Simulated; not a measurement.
Unnamed-code input:

Unnamed-code input:
```yaml
crystal:
  lattice:
    - [4.0959169112, 0.0, 0.0]
    - [0.0, 4.0959169112, 0.0]
    - [0.0, 0.0, 6.6118468826]
  atoms:
    - { symbol: Zr, position: [0.0, 0.0, 0.0] }
    - { symbol: Ga, position: [0.0, 0.5, 0.3059977162] }
    - { symbol: Ga, position: [0.0, 0.5, 0.6940022838] }
    - { symbol: Ga, position: [0.5, 0.0, 0.3059977162] }
    - { symbol: Ga, position: [0.5, 0.0, 0.6940022838] }
    - { symbol: Ga, position: [0.5, 0.5, 0.0] }
    - { symbol: Co, position: [0.0, 0.0, 0.5] }
kpoints:
  mp_grid: { grid: [10, 10, 6] }
hamiltonian:
  xc: r2scan
  pseudopotentials: { kind: paw }
scf:
  occupations: { method: gaussian, width: 0.1 }
relax:
  f_tol: 0.01
  max_steps: 60
  cell: { stress_tol: 0.015 }
output: { eigenvalues: true }
```

Output (shortened):

```
Relaxation: its limit of steps is 60 (relax.max_steps)
Pseudopotentials: kind: paw
Pseudopotential: Zr, paw, valence charge 12
Pseudopotential: Ga, paw, valence charge 13
Pseudopotential: Co, paw, valence charge 17
Functional definition: r2SCAN
Crystal: 7 atoms, lattice volume = 110.924 Å³
Basis set: ecut = 500 eV, 2817 PW (Γ), exchange–correlation on 120×120×200 points (64 copies of the dense FFT grid, shifted against one another)
Bands: 57, of which v1, the nominal top of the filled ones, is band 47 counted from 1 (46 counted from 0)
Symmetry: 16 space group operations
Space group: P4/mmm (ITA 123), of the structure as read, at distance tolerance 4.8e-5 Å
k-points: 84 of 600
PAW frozen core: Zr, regenerated for the run's functional
PAW frozen core: Ga, regenerated for the run's functional
PAW frozen core: Co, regenerated for the run's functional
Initial wavefunctions: pseudopotential atomic-orbital guess
Eigensolver: davidson
Functional: x = r2scan, c = r2scan; τ floored in thin density (d = 2e-4 eV/Å³)
all-band conjugate gradients solve this SCF's bands
SCF 1 converged in 12 iterations: F = -28280.831948 eV  dr2 = 1.30e-8
relax step   1: F+E_penalty+E_count = -28280.83194846 eV  Δ(F+E_penalty+E_count) = +0.000e0 eV  max|allowed force component| = 9.447e-3 eV/Å  Δτ_max = 0.0000 Å  P = -0.118 GPa  Ω = 110.924 Å³  (12 SCF iters, dr2 threshold 1.00e-7 eV, accepted)
density extrapolation: transplant  |δρ|_rms = 3.778e-2 e/Å³  SAD shift = 1.631e-2 e/Å³
Crystal: 7 atoms, lattice volume = 110.708 Å³
Initial density: handed on by an earlier stage of this run
Initial wavefunctions: those handed on with the density
SCF 2 converged in 8 iterations: F = -28280.832070 eV  dr2 = 3.71e-8
relax step   2: F+E_penalty+E_count = -28280.83207016 eV  Δ(F+E_penalty+E_count) = -1.217e-4 eV  max|allowed force component| = 1.338e-2 eV/Å  Δτ_max = 0.0021 Å  P = +0.106 GPa  Ω = 110.708 Å³  energy of the carried Pulay correction = +1.229e-4 eV  (8 SCF …
density extrapolation: transplant  |δρ|_rms = 3.781e-2 e/Å³  SAD shift = 8.784e-3 e/Å³
Crystal: 7 atoms, lattice volume = 110.817 Å³
SCF 3 converged in 14 iterations: F = -28280.832082 eV  dr2 = 1.30e-12
relax step   3: F+E_penalty+E_count = -28280.83208196 eV  Δ(F+E_penalty+E_count) = -1.335e-4 eV  max|allowed force component| = 7.758e-4 eV/Å  Δτ_max = 0.0010 Å  P = -0.007 GPa  Ω = 110.817 Å³  energy of the carried Pulay correction = +6.059e-5 eV  (14 SCF iters, accepted)
density extrapolation: transplant  |δρ|_rms = 3.780e-2 e/Å³  SAD shift = 8.831e-4 e/Å³
Crystal: 7 atoms, lattice volume = 110.812 Å³
SCF 4 converged in 8 iterations: F = -28280.832085 eV  dr2 = 5.96e-11
relax step   4: F+E_penalty+E_count = -28280.83208499 eV  Δ(F+E_penalty+E_count) = -3.036e-6 eV  max|allowed force component| = 1.228e-3 eV/Å  Δτ_max = 0.0001 Å  P = +0.000 GPa  Ω = 110.812 Å³  energy of the carried Pulay correction = +6.344e-5 eV  (8 SCF …
Crystal: 7 atoms, lattice volume = 110.812 Å³
Initial wavefunctions: pseudopotential atomic-orbital guess (no wavefunctions were taken with the density)
SCF 5 converged in 7 iterations: F = -28280.832033 eV  dr2 = 3.31e-12
relax step   5: F+E_penalty+E_count = -28280.83203285 eV  Δ(F+E_penalty+E_count) = +5.215e-5 eV  max|allowed force component| = 1.231e-3 eV/Å  Δτ_max = 0.0000 Å  P =  0.000 GPa  Ω = 110.812 Å³  stress off target by 6.51e-4 GPa  SCF on the basis re-selected at …
SCF converged after 7 iterations
Free energy (F): -28280.832033 eV
Harris-Foulkes:  -28280.832033 eV  (|F-HF|=3.64e-12)
Internal energy: -28280.821020 eV  (E = F + TS)
E sigma→0 (E₀):  -28280.826527 eV
Entropy (-TS):   -0.011012 eV (-1.573 meV/atom)
Fermi energy:    13.664247 eV
--- Per-component energies (eV) ---
  E_band       = -447.749598
  E_kinetic    = 1372.036290
  E_local      = -13011.753932  (includes V_loc(G=0)·N_el)
  E_nonlocal   = 2666.761556
  E_hartree    = 5966.730110
  E_xc         = -630.298082
  E_vxc        = -747.187512  (∫ρ·V_xc dr)
  E_paw        = -14509.116915  (= ΣΔE_a)
  E_vpaw       = -2705.007868  (= ΣTr[D̂ρ^β])
  E_aug_tail   = -0.000162  (compensation charges beyond the density's cutoff)
  E_vtau       = 43.941683  (kinetic-family band-sum trace: ∫τ·v_τ [+ j·A + Jᵃ·Aᵃ] dr)
  E_ewald      = -10131.454589
  E_core_change = -3.725297  (= ΣΔE_core)
  E_smearing   = -0.011012  (= −TS)
  E_closure    =  0.000000  (closes the sum)
  Σ components = -28280.832033   (vs F -28280.832033, Δ=0.00e0)
--- Forces (eV/Å), atoms counted from 1 ---
  atom   1  Zr     0.00000000     0.00000000     0.00000000
  atom   2  Ga     0.00000000     0.00000000    -0.00123128
  atom   3  Ga     0.00000000     0.00000000     0.00123128
  atom   4  Ga     0.00000000     0.00000000    -0.00123128
  atom   5  Ga     0.00000000     0.00000000     0.00123128
  atom   6  Ga     0.00000000     0.00000000     0.00000000
  atom   7  Co     0.00000000     0.00000000     0.00000000
  max |Σ_I F_I| component: 4.16e-17 eV/Å
--- Stress (GPa, compression-positive) ---
       -0.000651       0.000000       0.000000
        0.000000      -0.000651       0.000000
        0.000000       0.000000       0.000126
  P = ⅓ Tr σ = -0.0004 GPa (-0.004 kbar)
  The stress holds the Pulay correction. Without it, at fixed plane waves, as pw.x and ABINIT print it: P = -0.0903 GPa
  The stress includes an estimate of the error left by incomplete SCF convergence (largest component 0.0000 GPa).
--- Band table (eV; the first three rows and the last of 84) ---
  k-point 0: bands = ["-84.6328", "-46.5284", "-46.5284", "-46.4516", "-37.3800", "-14.7858", "-14.7858", "-14.7801", "-2.3111", "-2.2523", "-2.2191", "-2.2040", "-2.2040", "-2.1772", "-2.1747", "-2.1272", "-2.1272", "-2.1102", "-2.0603", "-2.0230", …
  k-point 1: bands = ["-84.6328", "-46.5284", "-46.5284", "-46.4516", "-37.3800", "-14.7858", "-14.7858", "-14.7803", "-2.3007", "-2.2481", "-2.2303", "-2.2303", "-2.2056", "-2.1815", "-2.1761", "-2.1239", "-2.0900", "-2.0900", "-2.0578", "-2.0304", …
  k-point 2: bands = ["-84.6328", "-46.5284", "-46.5284", "-46.4516", "-37.3800", "-14.7858", "-14.7858", "-14.7807", "-2.2720", "-2.2603", "-2.2603", "-2.2360", "-2.1979", "-2.1882", "-2.1682", "-2.1417", "-2.0620", "-2.0534", "-2.0434", "-2.0359", …
  k-point 83: bands = ["-84.6328", "-46.5288", "-46.5288", "-46.4514", "-37.3752", "-14.8430", "-14.8430", "-14.7654", "-2.1973", "-2.1973", "-2.1796", "-2.1648", "-2.1648", "-2.1448", "-2.1304", "-2.1156", "-2.0852", "-2.0677", "-2.0677", "-2.0109", …
  band table: 57 of 57 bands, residual norms ≤ 1.0e-3 eV
--- Relaxed structure (4 steps of the walk, 3 accepted, 1 SCFs on fresh bases) ---
  F+E_penalty+E_count = -28280.83203285 eV   max|allowed force component| = 1.231e-3 eV/Å   (the final SCF, on the basis selected at the relaxed cell)
to start a new deck from the relaxed geometry:
  cell:  # Å, volume = 110.8125 Å³
    - [4.095534629600137, 0.0, 0.0]
    - [0.0, 4.095534629600137, 0.0]
    - [0.0, 0.0, 6.606439619405136]
  atoms:
    - { symbol: Zr, position: [-2.0499410515872175e-40, 4.099882103174435e-40, 0.0] }
    - { symbol: Ga, position: [0.0, 0.5, 0.3058672668650001] }
    - { symbol: Ga, position: [0.0, 0.5, 0.694132733135] }
    - { symbol: Ga, position: [0.5, 4.099882103174435e-40, 0.3058672668650001] }
    - { symbol: Ga, position: [0.5, 4.099882103174435e-40, 0.694132733135] }
    - { symbol: Ga, position: [0.5, 0.5, 0.0] }
    - { symbol: Co, position: [-2.0499410515872175e-40, 4.099882103174435e-40, 0.5] }
```

Cost: about 8 core-minutes (a rough figure) on shared cores.

The workflow started from a Materials Project entry (that database holds measured and hypothetical structures alike); the Crystallography Open Database copy checked does not list it. Its standing as an ambient phase is unchecked. The r²SCAN relaxation kept the symmetry of its start; whether a distortion lowers the energy is not shown. No spin polarisation was allowed. Spin–orbit coupling is left out wherever it is not named.

Potentials: the later of the program's two PAW sets.

The unnamed code is a plane-wave DFT program.
